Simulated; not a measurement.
# How far is this CdF₃ from the hull?

All numbers below come from DFT PBE, scalar-relativistic, plane waves, PAW. Settings: cutoff 420 eV, Γ-centred meshes spaced at most about 0.3 Å⁻¹, and about 0.25 Å⁻¹ or finer for metals (2π included), Gaussian smearing. No spin polarisation.

Formation energies are uncorrected and refer to the elements' standard structures at the same level (F₂ as a molecule).

Temperature and zero-point effects are left out. In CdF3 P4/mmm an odd number of electrons in the primitive cell allows no gap without spin; a larger cell or a magnetic state could open one. A magnetic state wasn't ruled out in cells without spin, among them CdF3 P4/mmm.

The competitors are the elements and 1 reference phase of this chemical system (from databases or known types: CdF2), relaxed at the same level; other known phases may be missing.

The candidate was reached from: ZrCd3 type (P4/mmm).

Space group P4/mmm (No. 123). a = 3.635 Å, b = 3.635 Å, c = 3.500 Å, α = 90.00°, β = 90.00°, γ = 90.00°
| atom | site | symmetry | x | y | z |
| --- | --- | --- | --- | --- | --- |
| Cd | 1a | 4/mmm | 0.0000 | 0.0000 | 0.0000 |
| F | 2e | mmm. | 0.0000 | 0.5000 | 0.5000 |
| F | 1c | 4/mmm | 0.5000 | 0.5000 | 0.0000 |

The lowest competing mixture at this composition:

```csv
phase,space group,source,share of atoms,ΔE_f (eV/atom)
F₂ gas,-,element,0.2500,0.000
CdF2,Fm-3m (No. 225),Materials Project,0.7500,-2.177
```

Question: What are the hull's energy here, the candidate's formation energy and its margin?

Answer: The hull lies at -1.633 eV/atom, the weighted sum of the last column. The candidate has -1.209 eV/atom, which is 0.42 eV/atom above it. The candidate matches no cell in the subsets of the Crystallography Open Database and the Materials Project at hand. Such a cell could exist only far from equilibrium.
